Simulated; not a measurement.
This cell of ScCuS2 (space group P3m1) is off equilibrium:

```yaml
crystal:
  lattice:
    - [3.75999, 0.00000, 0.00000]
    - [-1.88000, 3.25625, 0.00000]
    - [0.00000, 0.00000, 6.00583]
  atoms:
    - { symbol: Sc, position: [0.00000, 0.00000, 0.00330] }
    - { symbol: Cu, position: [0.33333, 0.66667, 0.39749] }
    - { symbol: S, position: [0.66667, 0.33333, 0.26322] }
    - { symbol: S, position: [0.33333, 0.66667, 0.77878] }
```

These are PBEsol (plane waves to 420 eV, PAW, scalar-relativistic) values and carry that method's errors. k mesh 10×10×6 (Γ-centred), Fermi-Dirac smearing 0.05 eV. The energy includes the smearing's −TS. Stress and pressure are positive under compression. ScCuS2 is run without spin polarisation. ScCuS2 was relaxed with its symmetry unable to fall.

Q: Give the stress tensor in GPa and the pressure.

A: 
```
   -4.2      0.0      0.0
    0.0     -4.2      0.0
    0.0      0.0     -4.2
```
The pressure, a third of the trace, is -4.2 GPa.

Q: It is the relaxed cell scaled evenly to V/V₀ = 1.050, atoms relaxed where free. What is its energy relative to the relaxed cell?

A: 12.1 meV/atom.

(A scan under strain: stresses follow from slopes of the energy per volume, elastic moduli from its curvatures.)
